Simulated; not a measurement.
**Coordination and ¹³⁵Ba quadrupole coupling in Ba₅Hf₂N₆**

Cell: a Materials Project structure (computed, not necessarily an observed phase), atoms as given.

Space group C2/c (No. 15); a = 11.2666, b = 7.4759, c = 14.9641 Å, β = 96.36°.

| site | Wyckoff | site symmetry | x | y | z |
| --- | --- | --- | --- | --- | --- |
| Ba1 | 8f | 1 | 0.5392 | 0.2303 | 0.9790 |
| Ba5 | 8f | 1 | 0.1548 | 0.9510 | 0.7059 |
| Ba9 | 4e | 2 | 0.5000 | 0.9081 | 0.7500 |
| Hf | 8f | 1 | 0.7756 | 0.1278 | 0.5772 |
| N15 | 8f | 1 | 0.9396 | 0.0208 | 0.6207 |
| N19 | 8f | 1 | 0.6454 | 0.0999 | 0.6621 |
| N23 | 8f | 1 | 0.3009 | 0.9016 | 0.5562 |

One atom of each set is listed; the run and its k-mesh use a cell of 26 atoms with edges of 6.76, 6.76, 14.96 Å.

Level of theory: DFT, PBE, plane waves and PAW, scalar-relativistic, 420 eV cutoff, Γ-centred 5×5×2 k-points, Fermi–Dirac smearing 0.02 eV.

Q(¹³⁵Ba) = 153.0 mb.

Problem. Order the Ba environments from the weakest to the strongest quadrupole coupling.
A. Ba1: 5 N at 2.66–3.19 Å
B. Ba5: 5 N at 2.66–3.04 Å
C. Ba9: 2 N at 2.64 Å, angle 114°

Solution. A (30.4 MHz, η = 0.36), C (36.8 MHz, η = 0.84), B (61.1 MHz, η = 0.44).

Like point charges on the first shell alone (each adding as 1/d³) would give another order (Ba1 < Ba5 < Ba9): the covalent part of each bond and the atoms beyond the first shell count as well.

Without spin–orbit coupling (the program notes it for Ba) the gradients can shift by some per cent, and by up to a factor of two, as the program warns.

Timing: the run behind this (26 atoms in its input) took 2.8 min on 2 threads of Arm Neoverse V1, with a peak memory of 2.1 GiB. Launch command: `dft run input.yaml --threads 2 --pin off --max-ram 5120MiB --backend cpu --events-out ev --progress --plain --runs-dir out`. The host was shared, and the program was a development build.
